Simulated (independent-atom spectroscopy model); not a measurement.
Sr₅Ti₂N₆: ion backscattering

Material: Sr₅Ti₂N₆, density 4.247 g/cm³ (from a DFT-relaxed cell). Simulated ion backscattering from a thin film (Rutherford cross sections with L'Ecuyer screening, mean atomic weights, no energy loss or resonances); ideal resolution, and atoms about as light as the ion give no peak.

Conditions: 2 MeV ⁴He ions, scattering angle 150°.

```
energy (keV)  assignment  relative intensity  kinematic factor  cross section (b/sr)
         667           N                 3.5            0.3333                0.0628
        1463          Ti                13.3            0.7314                 0.709
        1686          Sr               100.0            0.8431                  2.13
```

Problem. How do the shares of the listed intensity compare with the atomic fractions?

Solution. Sr: 85.6 % of the intensity, 38.5 % of the atoms; Ti: 11.4 % of the intensity, 15.4 % of the atoms; N: 3.0 % of the intensity, 46.2 % of the atoms. The Rutherford cross section grows roughly as Z².
